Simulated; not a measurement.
With r²SCAN (plane waves, PAW), Ce in the fcc (Cu type) structure (Fm-3m) relaxes to a = 4.662 Å. Ce has 12 nearest neighbours from 3.30 Å (cuboctahedral).

Electronic character: metallic (no gap). The state found is non-magnetic (starting moments vanished). It may not be the lowest one in r²SCAN: a state with a local 4f moment and a larger cell, as in γ-cerium, could lie below it.

Its a lies over 2 % below tabulated measurements, which for a 4f metal can also mean another valence state (as α- against γ-cerium).

The r²SCAN relaxation kept the symmetry of its start. The workflow began spin-polarised and lost its moments. The volume lies over 15 % below that of the usual cell of this phase: another minimum, or an error of the functional. The 4f shell is in the valence. No Hubbard U is applied. Spin–orbit coupling is left out wherever it is not named.

Potentials: the earlier of the program's two PAW sets. The files were generated under PBE; for other functionals the program regenerates the frozen cores, and for LDA and PBEsol the local potential too.
